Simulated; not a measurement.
Al2O3:
```xyz
10
Lattice="2.3763 1.3719 4.3264 -2.3763 1.3719 4.3264 0.0000 -2.7439 4.3264" Properties=species:S:1:pos:R:3 pbc="T T T"
Al     0.0000     0.0000     4.5664
Al     0.0000     0.0000     1.9232
Al     0.0000     0.0000     8.4129
Al     0.0000     0.0000    11.0560
O     -0.9209     1.3719     7.5712
O     -0.7277    -1.4835     7.5712
O      1.6486     0.1116     7.5712
O      0.9209    -1.3719     5.4080
O      0.7277     1.4835     5.4080
O     -1.6486    -0.1116     5.4080
```

Relaxed with HSE06. Special points in fractions of this cell's reciprocal vectors: Γ (0.000, 0.000, 0.000); T (0.500, 0.500, 0.500); H2 (0.766, 0.234, 0.500); H0 (0.500, -0.234, 0.234); L (0.500, 0.000, 0.000); S0 (0.367, -0.367, 0.000); S2 (0.633, 0.000, 0.367); F (0.500, 0.000, 0.500).

Question: List the band energies nearest the valence-band maximum at these points for the unnamed program at the HSE06 level (PAW).

Answer: In eV from the valence-band maximum; about four levels below and three above (degenerate sets whole), none deeper than 8.9 eV; points with the same levels are listed once.

```json
[
 {"k": "Γ", "below": "-0.59 -0.59 -0.04 -0.04 0.00", "above": "8.16 11.10 12.95"},
 {"k": "T", "below": "-0.42 -0.42 -0.42 -0.42", "above": "10.70 10.70 13.17 13.17"},
 {"k": "H2", "below": "-0.93 -0.93 -0.58 -0.58", "above": "11.76 11.76 12.21 12.21"},
 {"k": "L", "below": "-1.02 -1.02 -0.33 -0.33", "above": "11.51 11.51 11.74 11.74"},
 {"k": "S0", "below": "-0.96 -0.94 -0.64 -0.34", "above": "11.58 11.59 11.78"},
 {"k": "F", "below": "-1.13 -0.97 -0.82 -0.31", "above": "11.55 11.84 12.02"}
]
```

Space group R-3c (corundum). Symmetry was held in the HSE06 relaxation. The hybrid was solved on a coarse mesh, the path and, where they were found, the r²SCAN edge points; its band edges are the extreme levels among these.

Potentials: the later of the program's two PAW sets.
